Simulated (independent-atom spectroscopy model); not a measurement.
X-ray reflectivity of LiF / GaN

Model calculation of the specular X-ray reflectivity by Parratt recursion with Névot-Croce roughness and Henke factors; no beam divergence or background; θ is the grazing angle of incidence, not 2θ. Photon energy 17479.3 eV; layers from the top.

| layer | density (g/cm³) | thickness (nm) | roughness of its top (nm) |
| --- | --- | --- | --- |
| LiF | 2.61 | 34.5 | 0.56 |
| GaN | 6.15 | substrate | 0.42 |

(θ (°), log₁₀ R): (0.060, 0.00), (0.070, 0.00), (0.080, 0.00), (0.090, 0.00), (0.100, 0.00), (0.110, -0.02), (0.120, -0.05), (0.130, -0.04), (0.140, -0.11), (0.150, -0.15), (0.160, -0.32), (0.170, -0.85), (0.180, -1.54), (0.190, -1.46), (0.200, -1.30), (0.210, -1.42), (0.220, -1.84), (0.230, -2.61), (0.240, -2.26), (0.250, -1.93), (0.260, -1.93), (0.270, -2.21), (0.280, -2.91), (0.290, -3.07), (0.300, -2.49), (0.310, -2.34), (0.320, -2.46), (0.330, -2.89), (0.340, -3.75), (0.350, -3.14), (0.360, -2.76), (0.370, -2.71), (0.380, -2.93), (0.390, -3.52), (0.400, -4.01), (0.410, -3.29), (0.420, -3.03), (0.430, -3.06), (0.440, -3.36), (0.450, -4.09)

The reflectivity stays below one half from 0.16° on. Away from its ends the grid shows 5 minima deeper than 0.02 in log₁₀ R, and log₁₀ R is -4.1 at 0.45°.
